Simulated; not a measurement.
## PaRh3: frozen-core PAW against all-electron methods

```
Pa Rh
1.0
     4.03072    0.00000    0.00000
     0.00000    4.03072    0.00000
     0.00000    0.00000    4.03072
Pa Rh
1 3
Direct
  0.00000 0.00000 0.00000
  0.50000 0.00000 0.50000
  0.00000 0.50000 0.50000
  0.50000 0.50000 0.00000
```

Atom numbers follow the list: Pa1, Rh2, Rh3, Rh4.

Structure from Materials Project entry mp-30825 (possibly hypothetical), not relaxed further.

Where the f shell is localised, expect the real compound to differ from this run without U.

No spin–orbit coupling, which matters for the heavy atoms here.

Methods: DFT, LDA, PAW with the program's default frozen-core files, scalar-relativistic; DFT, LDA, all-electron PAW with datasets made for the crystal, scalar-relativistic; DFT, LDA, all-electron LAPW, scalar-relativistic.

For PAW: a Γ-centred 10×10×10 k mesh, Fermi–Dirac smearing of 0.08 eV, cutoff 420 eV, no spin polarisation; the PAW files were made with PBE, and the program remakes their frozen cores for this functional. The crystal-made all-electron datasets (AE datasets) take a cutoff of 300 eV at this cell. LAPW targets a basis error of 1 meV/atom. The runs share mesh, smearing and spin set-up. Plane-wave (PAW) pressures include the program's estimate of the Pulay term.

Stress and pressure are positive in compression.

No spin–orbit coupling: at heavy atoms the gradients can be off by tens of per cent for that reason.

In a metal, gradients converge slowly with the k mesh: the values move by tens of per cent from one mesh to another, at times in sign, so only the comparison on one mesh counts.

Levels count from the Fermi level.

```tsv
quantity	PAW	AE datasets	LAPW
pressure (GPa)	-9.61	-9.56	-9.57
highest filled level at R (eV)	-0.585	-0.586	-0.586
lowest empty level at R (eV)	0.244	0.246	0.246
highest filled level at M (eV)	-1.005	-1.008	-1.008
lowest empty level at M (eV)	1.426	1.434	1.434
highest filled level at Γ (eV)	-0.600	-0.601	-0.601
lowest empty level at Γ (eV)	0.122	0.125	0.125
field gradient Vzz at Rh2 (10²¹ V/m²)	-7.28	-7.33	–
```

PAW's pressure differs from the LAPW value by -0.05 GPa.

Time and hardware: 3 timed runs behind this (inputs of 4 atoms) took 22 s to 1.8 min of wall time each, on one thread (processor not recorded). The program was a development build.
